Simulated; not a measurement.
La$_{2}$CuO$_{4}$:
Space group I4/mmm (No. 139); a = b = 3.959 Å, c = 12.511 Å, α = β = γ = 90.00°

| atom | site | symmetry | x | y | z |
|---|---|---|---|---|---|
| La | 4e | 4mm | 0.0000 | 0.0000 | 0.3517 |
| Cu | 2a | 4/mmm | 0.0000 | 0.0000 | 0.0000 |
| O | 4c | mmm. | 0.0000 | 0.5000 | 0.0000 |
| O | 4d | -4m2 | 0.0000 | 0.5000 | 0.2500 |
(The calculation used a cell of 7 atoms; values per cell refer to that cell.)

Relaxed at zero pressure with PBEsol (plane waves, PAW).

Problem. The volume is raised by 3 % and shape and atoms relax at that volume. What pressure results, and how do the axes share the change?

Solution. -3.8 GPa; a 0.8 %, b 0.8 %, c 1.3 %; the energy rises by 5 meV/atom.

Problem. Give the new structure.

Solution. 
Space group I4/mmm (No. 139); a = 3.9914 Å, b = 3.9914 Å, c = 12.6772 Å, α = 90.00°, β = 90.00°, γ = 90.00°

```tsv
atom	site	symmetry	x	y	z
La	4e	4mm	0.0000	0.0000	0.3509
Cu	2a	4/mmm	0.0000	0.0000	0.0000
O	4c	mmm.	0.0000	0.5000	0.0000
O	4d	-4m2	0.0000	0.5000	0.2500
```

The phase is kept; no other phase was compared at this pressure.

The first step of the workflow began from a Materials Project structure, measured or hypothetical; the Crystallography Open Database copy checked does not list it. COD files the formula under space group No. 64, 69. Its standing as an ambient phase is unchecked. Symmetry was held in the PBEsol relaxation; its stability against distortions is not shown here. No spin polarisation was allowed. No Hubbard U is applied. Scalar-relativistic: spin–orbit coupling is off unless named, which matters more the heavier the elements.

Potentials: the later of the program's two PAW sets.
